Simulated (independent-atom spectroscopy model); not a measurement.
Model calculation of the angle-resolved photoelectron peak ratio of a uniform film on a substrate, with effective attenuation lengths from TPP-2M inelastic mean free paths (nominal band gaps) corrected for elastic scattering by the single-scattering albedo, Dirac-Hartree-Slater cross sections, magic-angle geometry in the dipole approximation. Angles are from the surface normal. Film MgF₂ (2.85 g/cm³) on InP (4.81 g/cm³), photon energy 1486.7 eV, peaks Mg 1s (film) and In 3d5/2 (substrate).

Attenuation lengths: 0.699 nm for the film peak in the film, 2.75 nm for the substrate peak in the film and 1.98 nm in the substrate.

Question: The model is R = R∞·[1 − exp(−d/(L_f cos θ))]/exp(−d/(L_s cos θ)), with L_f and L_s the lengths of the film and substrate peaks in the film, and R∞ = 0.4287 the ratio of the two bulk signals. How thick is the film?

```tsv
emission angle (°)	film/substrate ratio
0	8.45
10	8.85
20	10.2
30	13.4
40	21.0
45	29.1
50	44.3
55	77.5
```

Answer: d = 8.2 nm. At normal emission 1 − exp(−d/L_f) = 1.00 and exp(−d/L_s) = 0.0507, which gives R ≈ 8.45.
